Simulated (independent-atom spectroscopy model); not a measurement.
Simulated: specular X-ray reflectivity by Parratt recursion with Névot-Croce roughness and Henke factors; no beam divergence or background; θ is the grazing angle of incidence, not 2θ. Photon energy 17479.3 eV (λ = 0.7093 Å).

Question: A film of W lies on GaAs (density 5.32 g/cm³, roughness 0.37 nm). What thickness, density and surface roughness give this curve?

```tsv
θ (°)	log₁₀ R
0.1	-0.03
0.15	-0.06
0.2	-0.12
0.25	-0.29
0.3	-1.06
0.35	-1.65
0.4	-1.46
0.45	-2.01
0.5	-2.82
0.55	-2.26
0.6	-2.33
0.65	-2.95
0.7	-3.29
0.75	-2.84
0.8	-2.93
0.85	-3.48
0.9	-3.71
0.95	-3.34
1	-3.39
1.05	-3.82
1.1	-4.06
1.15	-3.76
1.2	-3.77
1.25	-4.10
1.3	-4.34
1.35	-4.14
1.4	-4.11
1.45	-4.34
1.5	-4.57
1.55	-4.46
1.6	-4.42
1.65	-4.58
1.7	-4.76
1.75	-4.73
1.8	-4.70
1.85	-4.80
1.9	-4.95
1.95	-4.97
2	-4.95
2.05	-5.02
```

Answer: The curve was made with thickness 9.64 nm, density 17.71 g/cm³ and roughness 0.11 nm. In a fit the fringe spacing fixes the thickness, the fringe contrast, and the critical angle where the film's is the higher one, the density, and the decay at high angle the roughness. Three successive clear minima on this grid, from 1.3° to 1.7°, give λ/(2Δsin θ) ≈ 10 nm without a refraction correction.
